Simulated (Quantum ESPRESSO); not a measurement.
# Electric field gradients in CsH (changed cell)

```xyz
2
Lattice="3.7993 0.0000 0.0000 0.0000 3.7993 0.0000 0.0000 0.0000 3.8566" Properties=species:S:1:pos:R:3 pbc="T T T"
Cs     0.0000     0.0000     0.0000
H      1.8997     1.8997     1.9283
```
The cell was made here from a computed Materials Project entry: strained by +1 % along the cube axis and by -0.5 % across it, atoms relaxed (PBE without dispersion, pw.x of a modified build of Quantum ESPRESSO, symmetry kept). The parent is CsH in Pm-3m; whether this form has been observed was not checked. Stability against distortions was not tested.

Computed: field gradients by a PBE PAW density (pw.x of Quantum ESPRESSO, JTH datasets) with the all-electron reconstruction of Petrilli and co-workers, 30 Ha, k-mesh 6×6×6 through Γ.

| site | site symmetry | Vzz (a.u.) | η_Q | ∣C_Q∣ (MHz) |
|---|---|---|---|---|
| Cs (atom 1) | 4/mmm | -0.077 | 0.00 | 0.062 (¹³³Cs) |
| H (atom 2) | 4/mmm | under 0.02 | – | under 0.013 (²H) |

Quadrupole moments taken as inputs (sizes, barn, from the tables of PySCF and pymatgen): ¹³³Cs 0.00343, ²H 0.00286.

Convention: |Vzz| is the largest principal value, η_Q = (Vxx − Vyy)/Vzz, |C_Q| = |eQVzz/h|. Cores are frozen. Cs had no test against all-electron runs. Spin–orbit coupling is left out, a limit on Cs.
